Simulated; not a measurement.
```yaml
crystal:
  lattice:
    - [0.0, 3.0437133436, 3.0437133436]
    - [3.0437133436, 0.0, 3.0437133436]
    - [3.0437133436, 3.0437133436, 0.0]
  atoms:
    - { symbol: Cm, position: [0.5, 0.5, 0.5], spin: 7.0 }
    - { symbol: As, position: [0.0, 0.0, 0.0] }
basis:
  ecutwfc: 420
  ecutrho_ratio: 4
kpoints:
  mp_grid: { grid: [4, 4, 4] }
hamiltonian:
  xc: pbe
  hubbard: { sites: [{ species: Cm, l: f, u_eff: 2.0 }] }
scf:
  occupations: { method: gaussian, width: 0.05 }
output:
  forces: true
  stress: true
  eigenvalues: true
  populations: true
  hubbard: { sites: [{ species: Cm, l: f }] }
magnetization:
  spin_polarized: true
```

What does this input ask for?

It asks for a single-point calculation of CmAs with PBE+U (U_eff = 2 eV on Cm 5f) (scalar-relativistic), a cutoff of 420 eV (density cutoff 4 times that), a Γ-centred 4×4×4 mesh and Gaussian smearing of 0.05 eV, with collinear spin, starting moments 7.00, 0.00 μB on the atoms in order. Forces, stress and eigenvalues are wanted, and also Löwdin populations, the open shells' occupation matrices.

How large is the problem?

33 valence electrons, 1067 plane waves at Γ, 48 symmetry operations and 8 irreducible k-points; it took 11 SCF iterations in all.

Launched as:
```sh
dft run input.yaml --threads 4 --pin off --max-ram 8192MiB --backend cpu --events-out ev --progress --plain --runs-dir out
```

About how long does the run take on 4 threads of Arm Neoverse V1, on a shared host, and how much memory does it need?

About 2.2 s, with a peak of 0.4 GiB.

The start was a prototype's sites filled with these elements; the Crystallography Open Database holds the compound in this structure.
